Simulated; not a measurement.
Data:

Zr6Al2Fe:
```cif
data_Al2FeZr6
_chemical_formula_sum 'Zr6 Al2 Fe1'
_space_group_name_H-M_alt 'P 1'
_space_group_IT_number 1
_cell_length_a 7.96474
_cell_length_b 7.96474
_cell_length_c 3.32275
_cell_angle_alpha 90.000
_cell_angle_beta 90.000
_cell_angle_gamma 120.000
loop_
_space_group_symop_operation_xyz
  'x, y, z'
loop_
_atom_site_label
_atom_site_type_symbol
_atom_site_fract_x
_atom_site_fract_y
_atom_site_fract_z
_atom_site_occupancy
Zr1 Zr 0.24969 0.00000 0.50000 1
Zr2 Zr 0.75031 0.75031 0.50000 1
Zr3 Zr 0.00000 0.24969 0.50000 1
Al1 Al 0.33333 0.66667 0.50000 1
Al2 Al 0.66667 0.33333 0.50000 1
Fe1 Fe 0.00000 0.00000 0.00000 1
Zr4 Zr 0.60164 0.00000 0.00000 1
Zr5 Zr 0.39836 0.39836 0.00000 1
Zr6 Zr 0.00000 0.60164 0.00000 1
```
The run is spin-polarised; the one start tried, ferromagnetic, ended ferrimagnetic.

This is the r²SCAN-relaxed structure.

Q: All from the unnamed program at the r²SCAN level (PAW), unless another level is named. Predict the Bader charges.

A: Zr +0.81 to +0.86, Al -1.48, Fe -2.04 e.

Space group P-62m. The workflow started from an entry of the Crystallography Open Database (COD). Whether it is the stable phase at ambient conditions was not checked. The r²SCAN relaxation kept the symmetry of its start; its stability against distortions is not shown here. Spin order of the final state: ferrimagnetic (Fe opposite to Zr, nearly compensated), the only order run, not a proven ground state. Other orbital occupations within this spin state were not tried. For itinerant 3d metals, meta-GGAs of the SCAN family and hybrids are commonly reported to give too large moments.

Potentials: the later of the program's two PAW sets.
